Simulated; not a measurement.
The relaxed structure here is a generated cell of TaS2: the first start was made by placing the elements on the sites of a structure type, and the end was not matched to a known phase here, so it may be hypothetical. Known forms of TaS2 include space group No. 164.

One stationary structure of TaS$_{2}$. Computed with PBEsol (plane waves to 420 eV, PAW, scalar-relativistic).

```
CELL_PARAMETERS angstrom
      5.65906     0.00000     0.00000
      0.00000     3.24717     0.00000
     -1.04749     0.00000     6.17149
ATOMIC_POSITIONS crystal
  Ta 0.14761 0.00000 0.02605
  S  0.79316 0.50000 0.54131
  S  0.81406 0.50000 0.04697
  Ta 0.61625 0.00000 0.74317
  S  0.34813 0.00000 0.35787
  S  0.28078 0.50000 0.78463
```

Q: Determine the symmetry and give the standard cell with its independent sites.

A: Space group Pm (No. 6); a = 5.659 Å, b = 3.247 Å, c = 6.260 Å, α = 90.00°, β = 99.63°, γ = 90.00°

```
atom  site  symmetry       x       y       z
----  ----  --------  ------  ------  ------
Ta      1a         m  0.1476  0.0000  0.0261
S       1b         m  0.7932  0.5000  0.5413
S       1b         m  0.8141  0.5000  0.0470
Ta      1a         m  0.6162  0.0000  0.7432
S       1a         m  0.3481  0.0000  0.3579
S       1b         m  0.2808  0.5000  0.7846
```

Q: Give the shortest distances between elements (the closest pairs, up to four, under 3.6 Å).

A: S–Ta 2.19 Å; S–S 2.92 Å; Ta–Ta 3.22 Å.

```yaml
volume_per_atom: 18.90 Å³
density: 7.18 g/cm³
band_gap: no gap (metallic)
Density of states at the Fermi level: about 0.33 states/eV/atom (0.05 eV Fermi–Dirac broadening, 9×14×8 k-mesh)
```

The final run was done without spin polarisation.

The run could not lose the symmetry of its start: the end is stationary, and may be a saddle point rather than a minimum.

It was reached from a doubled P-3m1 (No. 164) cell (CdI2 type) in which one Ta and one S atom had swapped places. It lies +0.39 eV/atom against the unswapped cell.
